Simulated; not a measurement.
Calculated with an electronic-structure code: Cs₂HfSe₆, settings compared

Launch command:

```bash
dft run input.yaml --threads 1 --pin off --max-ram 2560MiB --backend cpu --events-out ev --progress --plain --runs-dir out
```

The input file (plane waves):

```yaml
crystal:
  lattice:
    - [0.0, 5.231846, 5.231846]
    - [5.231846, 0.0, 5.231846]
    - [5.231846, 5.231846, 0.0]
  atoms:
    - { symbol: Se, position: [0.7563, 0.2437, 0.2437] }
    - { symbol: Se, position: [0.2437, 0.7563, 0.2437] }
    - { symbol: Se, position: [0.2437, 0.7563, 0.7563] }
    - { symbol: Se, position: [0.7563, 0.2437, 0.7563] }
    - { symbol: Se, position: [0.2437, 0.2437, 0.7563] }
    - { symbol: Se, position: [0.7563, 0.7563, 0.2437] }
    - { symbol: Hf, position: [0.0, 0.0, 0.0] }
    - { symbol: Cs, position: [0.25, 0.25, 0.25] }
    - { symbol: Cs, position: [0.75, 0.75, 0.75] }
  symmetry: { tolerance: 0.0003 }
kpoints:
  mp_grid: { grid: [3, 3, 3], shift: [0, 0, 0] }
magnetization:
  spin_polarized: false
scf:
  occupations: { method: fermi_dirac, width: 0.0179 }
hamiltonian:
  pseudopotentials: { kind: paw }
  xc: pbe
basis:
  ecutwfc: 420
output:
  forces: true
  stress: true
  eigenvalues: true
```

Origin of the cell: a known structure type with other elements, at an estimated volume, so it need not be a known compound.

Output of this run (shortened):

```
SCF iter   1: F=—  HF=-59881.814868 eV  Δρ=2.17e-3  dr2=1.84e-2
SCF iter   2: F=—  HF=-59881.814705 eV  Δρ=9.36e-4  dr2=2.72e-3  defer=19
SCF iter   3: F=—  HF=-59881.814422 eV  Δρ=1.76e-4  dr2=1.71e-4  defer=7
SCF iter   4: F=—  HF=-59881.814439 eV  Δρ=8.81e-5  dr2=2.97e-5  defer=7
SCF iter   5: F=—  HF=-59881.814372 eV  Δρ=3.92e-5  dr2=5.23e-6  defer=7
SCF iter   6: F=—  HF=-59881.814370 eV  Δρ=1.77e-5  dr2=1.53e-6  defer=7
SCF iter   7: F=—  HF=-59881.814370 eV  Δρ=5.73e-6  dr2=1.66e-7  defer=7
SCF iter   8: F=-59881.814370 eV  HF=-59881.814370 eV  Δρ=1.75e-6  dr2=1.14e-8
SCF 1 converged in 8 iterations: F = -59881.814370 eV  dr2 = 1.14e-8
SCF converged after 8 iterations
Free energy (F): -59881.814370 eV
Harris-Foulkes:  -59881.814370 eV  (|F-HF|=1.40e-9)
Internal energy: -59881.793719 eV  (E = F + TS)
E sigma→0 (E₀):  -59881.804044 eV
Entropy (-TS):   -0.020651 eV (-2.295 meV/atom)
Fermi energy:    6.437442 eV
--- Per-component energies (eV) ---
  E_band       = -2740.322060
  E_kinetic    = 1416.215383
  E_local      = -26168.268832  (includes V_loc(G=0)·N_el)
  E_nonlocal   = -4756.058519
  E_hartree    = 12590.340272
  E_xc         = -1271.014029
  E_vxc        = -1104.014846  (∫ρ·V_xc dr)
  E_paw        = -28530.479521  (= ΣΔE_a)
  E_vpaw       = 2691.117001  (= ΣTr[D̂ρ^β])
  E_aug_tail   = -0.003626  (compensation charges beyond the density's cutoff)
  E_ewald      = -13162.524845
  E_smearing   = -0.020651  (= −TS)
  Σ components = -59881.814370   (vs F -59881.814370, Δ=0.00e0)
--- Forces (eV/Å), atoms counted from 1 ---
  atom   1  Se     0.915462     0.000000    -0.000000
  atom   2  Se    -0.000000     0.915462    -0.000000
  atom   3  Se    -0.915462     0.000000    -0.000000
  atom   4  Se     0.000000    -0.915462     0.000000
  atom   5  Se    -0.000000    -0.000000     0.915462
  atom   6  Se     0.000000    -0.000000    -0.915462
  atom   7  Hf    -0.000000     0.000000     0.000000
  atom   8  Cs    -0.000000     0.000000     0.000000
  atom   9  Cs    -0.000000     0.000000     0.000000
  max |Σ_I F_I| component: 1.10e-16 eV/Å
--- Stress (GPa, compression-positive) ---
        1.515757       0.000000       0.000000
        0.000000       1.515757       0.000000
       -0.000000       0.000000       1.515757
  P = ⅓ Tr σ = 1.5158 GPa (15.158 kbar)
```

The same input was run again with these changes:

1. `kpoints.mp_grid.shift` [0, 0, 0] → [0.5, 0.5, 0.5]; `scf.occupations.width` 0.0179 → default; `scf.occupations.method` fermi_dirac → tetrahedron
2. `crystal.symmetry` { tolerance: 0.0003 } → { detect: false }; `basis.xc_grid` default → 1
3. `scf.lower_state_search` default → standard; `total_charge` default → 1; typed moments: none
4. `hamiltonian.hubbard` default → { sites: [{ species: Cs, l: f, u_eff: 30.0 }] }; `scf.max_iter` default → 60

```
 run            end  SCF iterations  P (GPa)  max force component (eV/Å)  moment (μB)  ΔE(σ→0) (meV/atom)
base      converged               8     1.52                       0.915            –                   0
   1      converged              10     1.75                       0.859            –               20.76
   2      converged               8     1.52                       0.915            –                0.00
   3      converged              10        –                       0.827            –                   –
   4  input refused               0        –                           –            –                   –
```

Energies are compared only where functional, datasets, charge and starting cell are the same.


Run 1: forces and stress under tetrahedra may miss the slope of the energy; the k mesh keeps only part of the crystal's symmetry.
Run 3: charged cell with a uniform background, whose pressure depends on convention.

The base run ran for 6.5 s on 1 thread of Arm Neoverse V2, with other jobs on the host, peak memory 0.55 GiB, from the program's own first density.
